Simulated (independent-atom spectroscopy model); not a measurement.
**X-ray reflectivity of In₂O₃ / Al₂O₃**

Calculated: specular X-ray reflectivity by Parratt recursion with Névot-Croce roughness and Henke factors; no beam divergence or background; θ is the grazing angle of incidence, not 2θ. Photon energy 10000 eV; layers from the top.

```
layer  density (g/cm³)  thickness (nm)  roughness of its top (nm)
In₂O₃             6.58            9.46                       0.51
Al₂O₃             3.95       substrate                       0.49
```

(θ (°), log₁₀ R): (0.100, -0.02), (0.150, -0.03), (0.200, -0.05), (0.250, -0.24), (0.300, -0.54), (0.350, -0.96), (0.400, -1.52), (0.450, -2.17), (0.500, -2.40), (0.550, -2.30), (0.600, -2.31), (0.650, -2.46), (0.700, -2.74), (0.750, -3.14), (0.800, -3.53), (0.850, -3.52), (0.900, -3.39), (0.950, -3.36), (1.000, -3.46), (1.050, -3.69), (1.100, -4.03), (1.150, -4.41), (1.200, -4.46), (1.250, -4.30), (1.300, -4.23), (1.350, -4.28), (1.400, -4.45), (1.450, -4.75), (1.500, -5.15), (1.550, -5.34), (1.600, -5.19), (1.650, -5.06), (1.700, -5.07), (1.750, -5.19), (1.800, -5.44), (1.850, -5.82), (1.900, -6.17), (1.950, -6.11), (2.000, -5.93), (2.050, -5.88), (2.100, -5.96), (2.150, -6.16), (2.200, -6.49), (2.250, -6.93), (2.300, -7.07), (2.350, -6.87), (2.400, -6.76), (2.450, -6.78), (2.500, -6.93), (2.550, -7.21), (2.600, -7.64), (2.650, -8.02), (2.700, -7.90), (2.750, -7.72), (2.800, -7.68), (2.850, -7.77), (2.900, -8.00), (2.950, -8.38), (3.000, -8.89)

The reflectivity stays below one half from 0.3° on. Away from its ends the grid shows 7 minima deeper than 0.02 in log₁₀ R, and log₁₀ R is -8.9 at 3°.
